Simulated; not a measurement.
CaTi4O9 — field gradients at the nuclei

The cell is a computed structure from the Materials Project (it need not be an observed phase).

```
Ca Ti O
1.0
     8.52110    0.00000    0.00000
     0.00000    8.52110    0.00000
     0.00000    0.00000    5.23118
Ca Ti O
2 8 18
Direct
  0.00000 0.50000 0.13345
  0.50000 0.00000 0.86655
  0.08989 0.78287 0.61982
  0.21713 0.08989 0.38018
  0.71713 0.58988 0.61982
  0.58988 0.28287 0.38018
  0.91012 0.21713 0.61982
  0.28287 0.41012 0.61982
  0.41012 0.71713 0.38018
  0.78287 0.91012 0.38018
  0.00000 0.00000 0.50000
  0.50000 0.50000 0.50000
  0.74050 0.93053 0.06957
  0.43053 0.75950 0.06957
  0.56947 0.24050 0.06957
  0.25949 0.06947 0.06957
  0.75950 0.56947 0.93043
  0.06947 0.74050 0.93043
  0.93053 0.25949 0.93043
  0.24050 0.43053 0.93043
  0.10611 0.29391 0.46355
  0.79391 0.39389 0.46355
  0.20609 0.60611 0.46355
  0.89389 0.70609 0.46355
  0.60611 0.79391 0.53645
  0.70609 0.10611 0.53645
  0.29391 0.89389 0.53645
  0.39389 0.20609 0.53645
```

Sites (sets of like atoms) are named by element and the number of their first atom in this list.

Method: Kohn–Sham DFT, r2SCAN, plane waves and PAW, scalar-relativistic, 500 eV cutoff, Γ-centred 3×3×5 k-points, Fermi–Dirac smearing 0.02 eV.

V_zz is the principal component of the electric field gradient with the largest magnitude, η = (V_xx − V_yy)/V_zz and C_Q = eQV_zz/h.

⁴³Ca: I = 7/2, Q = -40.80 mb; ⁴⁹Ti: I = 7/2, Q = 247.0 mb; O-17: I = 5/2, Q = -25.58 mb. Q values from Pyykkö, Mol. Phys. 116, 1328 (2018).

**Question.** What field gradients does the calculation give at each kind of site?

**Answer.** 

```csv
site,atoms (order as listed),first shell,"V_xx, V_yy, V_zz (10²¹ V/m²)",η,C_Q (MHz)
Ca,"1, 2",8 O at 2.38–2.62 Å,"-1.19, -1.19, 2.38",0.00,-2.34
Ti,"3, 4, 5, 6, 7, 8, …",5 O at 1.67–2.10 Å,"0.36, 3.47, -3.83",0.81,-22.9
O11,"11, 12",4 Ti at 2.10 Å,"1.41, 1.41, -2.83",0.00,1.75
O13,"13, 14, 15, 16, 17, 18, …",1 Ti at 1.67 Å; also 1 Ca at 2.38 Å,"-0.29, -0.57, 0.86",0.32,-0.532
O21,"21, 22, 23, 24, 25, 26, …",3 Ti at 1.97–2.03 Å; also 1 Ca at 2.62 Å,"0.89, 1.62, -2.51",0.29,1.55
```

An axis of threefold or higher order runs through Ca and O11, so V_zz lies along it and η is zero.

At this cell the principal stresses reach 7 GPa in size with r2SCAN, which can matter for small gradients. The largest force is 0.7 eV/Å, so the atoms aren't at the calculated equilibrium and relaxing them would move these values.

Run time: the run behind this (28 atoms in its input) needed 93 s on one thread of Intel Xeon Platinum 8259CL (Skylake/Cascade Lake). The command was `dft run input.yaml --threads 1 --pin off --max-ram 2560MiB --backend cpu --events-out ev --progress --plain --runs-dir out`. The host was shared with other jobs. The program was a development build.
